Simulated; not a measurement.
The relaxed structure here is a generated cell of TaN: the first start was made by placing the elements on the sites of a structure type, and the end was not matched to a known phase here, so it may be hypothetical. Known forms of TaN include space group No. 225.

One stationary structure of TaN. Space group Pmc2₁ (No. 26). Method: r2SCAN (plane waves to 500 eV, PAW, scalar-relativistic).

Space group Pmc2₁ (No. 26); a = 2.888 Å, b = 9.203 Å, c = 5.309 Å, α = 90.00°, β = 90.00°, γ = 90.00°

| atom | site | symmetry | x | y | z |
|---|---|---|---|---|---|
| N | 2a | m.. | 0.0000 | 0.0549 | 0.3412 |
| N | 2a | m.. | 0.0000 | 0.5343 | 0.1615 |
| N | 2a | m.. | 0.0000 | 0.2396 | 0.9414 |
| Ta | 2a | m.. | 0.0000 | 0.2443 | 0.5559 |
| Ta | 2b | m.. | 0.5000 | 0.0780 | 0.0429 |
| Ta | 2b | m.. | 0.5000 | 0.5838 | 0.4514 |

* **Volume per atom**: 11.76 Å³
* **Band gap**: zero (metallic)
* **Density of states at the Fermi level**: about 0.091 states/eV/atom (0.05 eV Fermi–Dirac broadening, 16×5×9 k-mesh)
* **Shortest distances**: N–Ta 2.05 Å; N–N 2.56 Å; Ta–Ta 2.89 Å
* **k-mesh**: 16×5×9

Band energies at high-symmetry points (eV from the Fermi level; labels of this space group; no spin-orbit coupling), from −5 eV up to 2.3 eV:

| point | energies |
|---|---|
| Γ | -4.76 -4.54 -4.22 -4.11 -4.05 -3.59 -2.70 -2.41 -1.88 -1.61 -0.66 0.38 0.92 1.00 1.04 1.63 1.73 1.88 1.89 |
| X | -4.99 -4.27 -3.97 -3.42 -3.30 -3.19 -2.94 -1.96 -1.08 0.58 1.29 1.31 1.67 1.73 2.11 2.21 |
| S | -4.93 -4.84 -4.58 -4.09 -3.52 -3.33 -3.12 -2.66 -2.63 -0.07 0.07 1.02 1.24 1.44 1.60 2.29 |
| Y | -4.77 -4.68 -4.45 -4.25 -4.21 -3.99 -2.72 -2.51 -1.30 -1.13 -0.23 -0.04 0.80 1.16 1.24 1.46 1.50 1.80 2.09 2.19 |
| Z | -4.70 -4.70 -4.23 -4.23 -3.97 -3.97 -2.71 -2.71 -2.10 -2.10 1.11 1.11 1.66 1.66 1.77 1.77 2.15 2.15 |
| U | -4.97 -4.97 -4.03 -4.03 -2.98 -2.98 -2.22 -2.22 -1.26 -1.26 1.65 1.65 1.66 1.66 2.29 2.29 |
| R | -4.33 -4.33 -3.12 -3.12 -2.12 -2.12 -1.00 -1.00 0.83 0.83 1.50 1.50 |
| T | -4.79 -4.79 -4.28 -4.28 -3.96 -3.96 -2.75 -2.75 -2.14 -2.14 1.22 1.22 1.52 1.52 1.72 1.72 |

No spin polarisation in the result.

It was reached from a disturbed copy of a P6/mmm (No. 191) cell, against which it lies -0.26 eV/atom.
